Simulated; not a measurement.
The cell below belongs to a search over invented structures; it isn't taken from experiment.

Input and command of a plane-wave DFT calculation:

```yaml
crystal:
  lattice:
    - [-1.74153034, 2.48964222, 4.08623935]
    - [1.74153034, -2.48964222, 4.08623935]
    - [1.74153034, 2.48964222, -4.08623935]
  atoms:
    - { symbol: La, position: [0.71297108, 0.21297108, 0.5] }
    - { symbol: La, position: [0.28702892, 0.78702892, 0.5] }
    - { symbol: "N", position: [0.0, 0.5, 0.5] }
basis:
  ecutwfc: 420
kpoints:
  mp_grid: { grid: [7, 7, 7] }
hamiltonian:
  xc: pbe
scf:
  occupations: { method: gaussian, width: 0.2 }
  lower_state_search: "off"
output:
  forces: true
  stress: true
  eigenvalues: true
relax:
  adjacent_minimum: "off"
  f_tol: 0.08
  max_steps: 16
  cell: { stress_tol: 0.8 }
```

```bash
dft run input.yaml --threads 1 --pin off --max-ram 2560MiB --backend cpu --events-out ev --progress --plain --runs-dir out
```

Processor: Arm Neoverse V2, 1 thread, on a host shared with other jobs.

How long does it run, and how much memory does it take?

About 91 s, peak memory 0.45 GiB. It solves 18 bands at 64 k points (after reduction by symmetry) with about 2193 plane waves (on the last cell), in 76 SCF iterations over 11 ionic steps.
